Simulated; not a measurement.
## MoS₂ — ⁹⁷Mo nuclear quadrupole resonance

Cell: an entry of the Crystallography Open Database (COD).

```cif
data_MoS2
_symmetry_space_group_name_H-M 'P6_3/mmc'
_symmetry_Int_Tables_number 194
_cell_length_a 3.1690
_cell_length_b 3.1690
_cell_length_c 12.3240
_cell_angle_alpha 90.000
_cell_angle_beta 90.000
_cell_angle_gamma 120.000
loop_
_atom_site_label
_atom_site_type_symbol
_atom_site_symmetry_multiplicity
_atom_site_Wyckoff_symbol
_atom_site_fract_x
_atom_site_fract_y
_atom_site_fract_z
Mo Mo 2 c 0.3333 0.6667 0.2500
S S 4 f 0.3333 0.6667 0.6230
```

One atom of each set is listed.

Method: Kohn–Sham DFT, PBE, plane waves and PAW, scalar-relativistic, collinear spin, 420 eV cutoff, Γ-centred 11×11×3 k-points, Fermi–Dirac smearing 0.02 eV. Start moments as typed (μB): 2 on each Mo, none on the rest.

⁹⁷Mo: I = 5/2, Q = 255.0 mb (year-2017 value). Static lattice, zero field.

Task: The simulated lines lie at 6.97, 13.9 MHz. What are |C_Q|, η and |V_zz| at Mo?

Result: For I = 5/2 and η = 0 the lines are 3|C_Q|/20 and twice that; η pulls their ratio below 2. Here |C_Q| = 46.5 MHz, η = 0.00 and |V_zz| = 7.53 × 10²¹ V/m². The calculation gives V_zz negative; the lines don't show the sign. The site has 6 S at 2.41 Å.

An axis of threefold or higher order runs through Mo, so V_zz lies along it and η is zero.

Without spin–orbit coupling (the program notes it for Mo) the gradients can shift by some per cent, and by up to a factor of two, as the program warns. The start moments die out, and the run ends without spin.

The run behind this (6 atoms in its input) needed 3.3 s of wall time on 4 threads of Intel Xeon 6975P-C (Granite Rapids), with a peak memory of 0.65 GiB. Command: `dft run input.yaml --threads 4 --pin off --max-ram 8192MiB --backend cpu --events-out ev --progress --plain --runs-dir out`. The host was shared, and the program was a development build.
